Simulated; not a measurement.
# Computed properties of Rb$_{2}$PtCl$_{6}$

Rb2PtCl6:
Space group Fm-3m (No. 225); a = b = c = 9.9872 Å, α = β = γ = 90.00°

```
atom  site  symmetry       x       y       z
----  ----  --------  ------  ------  ------
Rb      8c      -43m  0.2500  0.2500  0.2500
Pt      4a      m-3m  0.0000  0.0000  0.0000
Cl     24e      4m.m  0.0000  0.0000  0.2338
```
(The calculation used a cell of 9 atoms; values per cell refer to that cell.)

Space group Fm-3m (No. 225); conventional cell a = b = c = 9.987 Å, α = β = γ = 90.00°.

Method: plane-wave PAW r²SCAN. The cell and atoms are relaxed at this level. Other levels are named where they apply.

**Cell and energy**

```yaml
volume_per_atom: 27.67 Å³
density: 3.86 g/cm³
Formation energy from the elements (no fitted shifts): -1.42 eV/atom
```

**Electronic structure**

```yaml
band_gap: 2.14 eV (direct)
valence_band_maximum: at X
conduction_band_minimum: at X (3 equivalent valleys)
electron_effective_mass: 0.66, 0.80, 0.80 mₑ (principal values)
Electron effective mass with spin–orbit coupling: 0.69, 0.83, 0.83 mₑ (principal values)
Hole effective mass with spin–orbit coupling: 2.2, 4.4, 4.4 mₑ (principal values)
HSE06 gap on the r²SCAN cell: 3.26 eV
Gap with spin–orbit coupling: 1.99 eV
```

**Mechanics**

```yaml
Bulk modulus (Birch–Murnaghan fit): 15.1 GPa
Pressure derivative B′: 6.9
```

**Charges**

```yaml
bader_charges: Rb +0.88, Pt +1.07, Cl -0.47 e
```

The first step of the workflow began from a Materials Project structure, measured or hypothetical; the Crystallography Open Database files this formula in space group No. 225, but the cells were not matched. Whether it is the stable phase at ambient conditions was not checked. The r²SCAN relaxation kept the symmetry of its start; whether a distortion lowers the energy is not shown. No spin polarisation was allowed. The references are the lowest solids computed at this level, not always the standard phases (solids in place of the gases). Spin–orbit coupling is left out wherever it is not named.

Potentials: the later of the program's two PAW sets.
